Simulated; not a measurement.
EuTiS$_{2}$ in space group P-3m1 (No. 164; S on 2d, Ti on 1a, Eu on 1b), plane-wave PAW PBE+D3(BJ), all energies at zero smearing, with the estimated change up to a 700 eV cutoff added, with one set of potentials and settings (totals compare only within such a set). Cell of 4 atoms (2 S, 1 Ti, 1 Eu): -13078.304 eV.

```csv
element,reference phase,E (eV/atom)
S,"Fddd, 32 atoms in the cell",-902.2562
Ti,"P6/mmm, 3 atoms in the cell",-2500.3009
Eu,"Cmcm, 2 atoms in the cell, spin-polarised",-8766.7876
```

Formation energy per atom, worked out: (-13078.304 − 2×(-902.2562) − 1×(-2500.3009) − 1×(-8766.7876))/4 = -1.676 eV/atom (-162 kJ per mol of atoms), at 0 K, without zero-point energy or fitted corrections.

The cell is a constructed one: a structure type filled with these elements; neither database checked (COD, Materials Project) lists it. Its standing as an ambient phase is unchecked. The cell was relaxed with PBE+D3(BJ) under the symmetry of its start; whether a distortion lowers the energy is not shown. Spin order of the final state: ferromagnetic, chosen from 4 collinear starts compared on coarse meshes (ties went to the first, and starts can fall back to one state), not a proven ground state. Caveat: open 4f shells can settle in a state that is not the lowest. No Hubbard U is applied. The references are the lowest solids computed at this level, not always the standard phases. Scalar-relativistic: spin–orbit coupling is off unless named, which matters more the heavier the elements.

Potentials: the later of the program's two PAW sets.
